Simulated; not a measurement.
Ti$_{2}$N (anti-rutile, space group No. 136), r²SCAN (plane waves, PAW), all energies at zero smearing, with the estimated change up to a 700 eV cutoff added, with one set of potentials and settings (totals compare only within such a set). Cell of 6 atoms (4 Ti, 2 N): -10795.931 eV.

```json
[
 {"element": "Ti", "reference phase": "P6/mmm, 3 atoms in the cell", "E (eV/atom)": "-2504.3896"},
 {"element": "N", "reference phase": "Pa-3, 8 atoms in the cell", "E (eV/atom)": "-384.8315"}
]
```

Formation energy per atom, worked out: (-10795.931 − 4×(-2504.3896) − 2×(-384.8315))/6 = -1.452 eV/atom (-140 kJ per mol of atoms), at 0 K, without zero-point energy or fitted corrections.

Space group P4_2/mnm (anti-rutile). The first step of the workflow began from a Materials Project structure, measured or hypothetical; the Crystallography Open Database files this formula in space group No. 136, but the cells were not matched. Whether it is the stable phase at ambient conditions was not checked. The r²SCAN relaxation kept the symmetry of its start; whether a distortion lowers the energy is not shown. The run is not spin-polarised. The references are the lowest solids computed at this level, not always the standard phases (solids in place of the gases).

Potentials: the later of the program's two PAW sets.
